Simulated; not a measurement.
Q: Each is relaxed and computed with DFT-PBE with PAW potentials. Which is the only one with a gap?
(A) AlBN2, chalcopyrite
(B) BiB, wurtzite
(C) ZrB, rock salt
(D) BP, NiAs type

A: A, AlBN2, chalcopyrite. AlBN2: gap 2.89 eV (direct); BiB: metal; ZrB: metal; BP: metal. Constructed cells (a structure type filled with these elements, in neither database checked): BiB, wurtzite; BP, NiAs type. Typed or built starts, not in the databases checked: AlBN2, chalcopyrite. Not the usual ambient phase: BP, NiAs type. Standing as an ambient phase not checked: ZrB, rock salt. All cells were relaxed under the symmetry of their starts (and spin orders); stability against distortions was not tested throughout. Rows with no word on spin ran without spin polarisation. Scalar-relativistic: spin–orbit coupling is off unless named, which matters more the heavier the elements.

Potentials: the later of the program's two PAW sets.
